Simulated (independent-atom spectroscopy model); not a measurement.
# Nb₂CuS₄: ion backscattering

Material: Nb₂CuS₄, density 4.915 g/cm³ (from a DFT-relaxed cell). Simulated ion backscattering from a thin film (Rutherford cross sections with L'Ecuyer screening, mean atomic weights, no energy loss or resonances); ideal resolution, and atoms about as light as the ion give no peak.

Conditions: 2 MeV ⁷Li ions, scattering angle 170°.

```
energy (keV)  assignment  relative intensity  kinematic factor  cross section (b/sr)
         827           S                28.2            0.4135                 0.686
        1288          Cu                24.8            0.6440                  2.41
        1481          Nb               100.0            0.7406                  4.87
```
